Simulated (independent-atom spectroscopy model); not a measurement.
**Simulated characterisation of ZrN**

Density 7.09 g/cm³ (nominal value); formula mass 105 g/mol; mass fractions Zr 86.7 %, N 13.3 %.

**Core-loss edges.** Calculated core-loss signals from Born partial cross sections, each subshell integrated from its own tabulated edge; fine structure, white lines and giant resonances are missing. Listed are K, p, d and f edges from 35 to 3200 eV; where a pair is split by more than 0.35 of the window only the lower edge is given, and overlap of windows is ignored.

Conditions: 300 keV beam, collection semi-angle 10 mrad, window 50 eV.

```
edge (eV)  assignment  relative intensity  cross section (b)
      179     Zr M4,5               100.0              13500
      330     Zr M2,3                13.8               1860
      402         N K                10.2               1380
     2223       Zr L3                0.31               41.8
```

**Photoelectron survey.** Peak areas are calculated for a homogeneous solid (computed cross sections, dipole angular factors, TPP-2M paths, tabulated binding energies of the elements, no chemical shifts). The TPP-2M gap parameter is set to 0, which shortens the paths if the solid is an insulator. At this photon energy non-dipole terms are ignored and TPP-2M is extrapolated. Listed are full shells bound by more than 14 eV, with kinetic energy above 150 eV and area above 1 % of the strongest (a doublet is listed only if both partners pass the cuts on binding and kinetic energy, and then whole if its stronger partner passes 1 %); Auger lines and the 2s levels of N, O and F are left out, and shallow levels are bands in real solids.

Conditions: photon energy 5414.7 eV, 60° between source and analyser.

```
binding energy (eV)  assignment  relative intensity
               27.1    Zr 4p3/2                 2.8
               28.5    Zr 4p1/2                 1.5
               50.6       Zr 4s                 2.9
              178.8    Zr 3d5/2                 4.0
              181.1    Zr 3d3/2                 2.8
              329.8    Zr 3p3/2                20.0
              343.5    Zr 3p1/2                11.0
              401.6        N 1s                 3.6
              430.3       Zr 3s                16.6
             2223.0    Zr 2p3/2               100.0
             2307.0    Zr 2p1/2                53.8
             2532.0       Zr 2s                58.4
```

**X-ray optical constants.** Computed refractive index n = 1 − δ + iβ (Henke tables, independent atoms, no near-edge structure). The attenuation length counts photoabsorption alone, and no critical angle is given where β exceeds 0.3 δ.

```
hν (eV)          δ          β  attenuation length (μm)  critical angle (°)
  91.84  5.661e-02  8.838e-03                    0.122                19.3
    123  2.853e-02  4.629e-03                    0.173                13.7
    210  4.119e-03  5.402e-03                   0.0870                   –
    301  4.368e-03  5.605e-03                   0.0585                   –
  929.7  1.313e-03  3.818e-04                    0.278                2.94
 1253.6  7.295e-04  1.378e-04                    0.571                2.19
   4380  6.861e-05  9.451e-06                     2.38               0.671
 9251.7  1.524e-05  5.888e-07                     18.1               0.316
12398.4  8.388e-06  1.959e-07                     40.6               0.235
```

The total electron density is 1.91 per Å³.

**Electron mean free paths.** Computed with TPP-2M (inelastic) and free-atom Dirac partial waves (elastic, transport); the effective attenuation length for overlayers is L = λ(1 − 0.738 ω) with albedo ω = λ/(λ + λ_tr). The TPP-2M gap parameter is set to 0, which shortens the paths if the solid is an insulator. Both formulas are extrapolated above 2 keV.

TPP-2M valence count per formula unit: 9; free-electron plasmon energy 22.4 eV.

```
energy (eV)  inelastic λ (nm)  elastic (nm)  transport (nm)  albedo  attenuation length (nm)
        200             0.629         0.274           0.996   0.387                    0.449
        310             0.805         0.358            1.41   0.363                    0.589
        500              1.10         0.472            2.22   0.331                    0.830
        700              1.39         0.573            3.20   0.303                     1.08
       1000              1.81         0.707            4.90   0.270                     1.45
       2000              3.09          1.09            12.2   0.203                     2.63
       2630              3.85          1.30            17.9   0.177                     3.35
       8000              9.63          2.78            94.8   0.092                     8.98
```

**Photon attenuation.** Computed as the mass-weighted sum of elemental attenuation coefficients from the Elam tables.

| hν (keV) | μ/ρ (cm²/g) | half-value layer (mm) | photo (%) | coherent (%) | incoherent (%) |
| --- | --- | --- | --- | --- | --- |
| 13.4 | 29.18 | 0.0335 | 95.0 | 4.7 | 0.3 |
| 15 | 21.51 | 0.0455 | 94.0 | 5.5 | 0.4 |
| 20 | 62.83 | 0.0156 | 98.5 | 1.3 | 0.2 |
| 87.4 | 1.203 | 0.812 | 83.1 | 6.6 | 10.3 |
| 100 | 0.8574 | 1.14 | 78.4 | 7.3 | 14.2 |
| 111 | 0.6666 | 1.47 | 74.1 | 7.8 | 18.0 |
| 122.1 | 0.5351 | 1.83 | 69.7 | 8.2 | 22.1 |
| 300 | 0.1285 | 7.61 | 21.0 | 6.4 | 72.7 |
| 511 | 0.08581 | 11.4 | 7.5 | 3.4 | 89.1 |
| 661.7 | 0.07372 | 13.3 | 4.6 | 2.4 | 93.0 |

**X-ray optical constants.** Calculated from Henke scattering factors for independent atoms, n = 1 − δ + iβ; rough below about 100 eV and near edges. The attenuation length counts photoabsorption alone, and no critical angle is given where β exceeds 0.3 δ.

```
hν (eV)          δ          β  attenuation length (μm)  critical angle (°)
  392.4  3.740e-03  3.871e-03                   0.0650                   –
    559  3.055e-03  1.900e-03                   0.0929                   –
  929.7  1.313e-03  3.818e-04                    0.278                2.94
 1253.6  7.295e-04  1.378e-04                    0.571                2.19
   1410  5.698e-04  8.996e-05                    0.778                1.93
   1740  3.611e-04  4.373e-05                     1.30                1.54
   5130  5.021e-05  5.292e-06                     3.63               0.574
 6403.8  3.216e-05  2.327e-06                     6.62               0.459
12398.4  8.388e-06  1.959e-07                     40.6               0.235
  12500  8.249e-06  1.900e-07                     41.5               0.233
```

The total electron density is 1.91 per Å³.

**Photoelectron survey.** Peak areas are calculated for a homogeneous solid (computed cross sections, dipole angular factors, TPP-2M paths, tabulated binding energies of the elements, no chemical shifts). The TPP-2M gap parameter is set to 0, which shortens the paths if the solid is an insulator. Listed are full shells bound by more than 14 eV, with kinetic energy above 150 eV and area above 1 % of the strongest (a doublet is listed only if both partners pass the cuts on binding and kinetic energy, and then whole if its stronger partner passes 1 %); Auger lines and the 2s levels of N, O and F are left out, and shallow levels are bands in real solids.

Conditions: photon energy 1486.7 eV, 60° between source and analyser.

| binding energy (eV) | assignment | relative intensity |
| --- | --- | --- |
| 27.1 | Zr 4p3/2 | 16.0 |
| 28.5 | Zr 4p1/2 | 8.3 |
| 50.6 | Zr 4s | 8.6 |
| 178.8 | Zr 3d5/2 | 85.3 |
| 181.1 | Zr 3d3/2 | 58.7 |
| 329.8 | Zr 3p3/2 | 100.0 |
| 343.5 | Zr 3p1/2 | 50.8 |
| 401.6 | N 1s | 34.0 |
| 430.3 | Zr 3s | 39.5 |

**X-ray fluorescence.** Simulated primary fluorescence of a thick homogeneous sample (Sherman equation, xraylib cascade cross sections); no secondary enhancement or detector response. Only a fixed set of main lines is modelled (Kα, Kβ; from Sc Lℓ, Lη, Lα, Lβ1-4,6,15, Lγ1-3; from Gd Mα and Mβ, which are rough), and Siegbahn partners within 80 eV are merged at their weighted mean. Lines under 1 keV or 0.3 % are left out.

Conditions: 59.54 keV photons, incidence 45°, take-off 45° from the surface.

```
energy (keV)  assignment  relative intensity  depth (μm)
      15.691      Zr Kα2                51.6          45
      15.775      Zr Kα1               100.0          45
      17.662    Zr Kβ1,3                32.1          58
      17.969      Zr Kβ2                 4.8          60
```

The depth is the 1/e sampling depth of each line in this geometry.
